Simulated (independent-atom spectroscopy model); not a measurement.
## Electron backscattering and penetration of Re₇B₃

Material: Re₇B₃, density 18.503 g/cm³ (from a DFT-relaxed cell). Monte Carlo simulation with 6000 electron tracks, free-atom Dirac elastic cross sections and the Joy-Luo stopping power; no straggling, secondaries or channelling.

Input settings:

```yaml
task: "sem"
elements: ["Re", "B"]
counts: [7, 3]
density: 18.503   # g/cm^3
beam_energy: [7, 20, 50]   # keV
tilt: 60   # deg
```

Beam tilt 60° from the normal.

```tsv
beam (keV)	backscatter coefficient	mean exit energy / beam energy	depth holding 99 % of tracks (nm)	median deposition depth (nm)	radius holding 90 % of exits (nm)
7	0.61	0.81	97	24	53
20	0.62	0.83	510	130	260
50	0.65	0.85	2100	560	1100
```

Run: 1.7 s of CPU time on 1 thread of Intel(R) Xeon(R) Processor @ 2.60GHz (shared host), peak memory 0.87 GiB.
